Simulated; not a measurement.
Values for one crystal, relaxed and computed with PBEsol in a plane-wave PAW code; other levels are named.

```yaml
volume_per_atom: 13.36 Å³
band_gap: 2.11 eV (indirect)
electron_effective_mass: 0.24, 0.24, 0.35 mₑ (principal values)
hill_bulk_and_shear_moduli: 150 and 55.3 GPa
mechanical_stability: stable (all eigenvalues of C positive)
hole_effective_mass: 1.7, 1.7, 3.5 mₑ (principal values)
Formation energy from the elements (no fitted shifts): -1.38 eV/atom
```

Pick the material that matches.
A. LuAlN2, P3m1 (Lu on 1b, N on 1b, Al on 1c, N on 1c)
B. Si3N4, Fd-3m (Si on 16c, Si on 8b, N on 32e)
C. Sr2TaNO3, I4mm (Pearson symbol tI14)
D. YSiNO2, P4/mmm (Y on 1b, Si on 1c, N on 1d, O on 2f)

A, LuAlN2, P3m1 (Lu on 1b, N on 1b, Al on 1c, N on 1c)

The start of the workflow was typed in or built on a structure type; neither database checked (COD, Materials Project) lists it. Whether it is the stable phase at ambient conditions was not checked. The cell was relaxed with PBEsol under the symmetry of its start; its stability against distortions is not shown here. The references are the lowest solids computed at this level, not always the standard phases (solids in place of the gases). Scalar-relativistic: spin–orbit coupling is off unless named, which matters more the heavier the elements.

Potentials: the earlier of the program's two PAW sets. The files were generated under PBE; for other functionals the program regenerates the frozen cores, and for LDA and PBEsol the local potential too.
